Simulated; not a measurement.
Al3GaAs4 in space group P-4m2 (No. 115; Pearson symbol tP8) at seven volumes, PBEsol (plane waves, PAW), shape and atoms relaxed at each. One row is withheld.

```json
[
 {"V (Å³/atom)": "20.748", "P (GPa)": "8.27"},
 {"V (Å³/atom)": "21.432", "P (GPa)": "5.06"},
 {"V (Å³/atom)": "22.116", "P (GPa)": "2.33"},
 {"V (Å³/atom)": "22.800", "P (GPa)": "0.00"},
 {"V (Å³/atom)": "23.484", "P (GPa)": "?"},
 {"V (Å³/atom)": "24.168", "P (GPa)": "-3.67"},
 {"V (Å³/atom)": "24.852", "P (GPa)": "-5.09"}
]
```

**Question.** Fit the shown pressures and predict the withheld one.

**Answer.** Third-order Birch–Murnaghan: P = (3/2)B₀(x^(7/2) − x^(5/2))[1 + (3/4)(B′ − 4)(x − 1)] with x = (V₀/V)^(2/3). Least squares on the six rows gives V₀ = 22.801 Å³/atom, B₀ = 71.35 GPa, B′ = 4.36. At V = 23.484, x = 0.9805 and P = -1.97 GPa. The run itself gave -1.98 GPa.

The start of the workflow was typed in or built on a structure type; neither database checked (COD, Materials Project) lists it. Whether it is the stable phase at ambient conditions was not checked. The cell was relaxed with PBEsol under the symmetry of its start; its stability against distortions is not shown here.

Potentials: the earlier of the program's two PAW sets. The files were generated under PBE; for other functionals the program regenerates the frozen cores, and for LDA and PBEsol the local potential too.
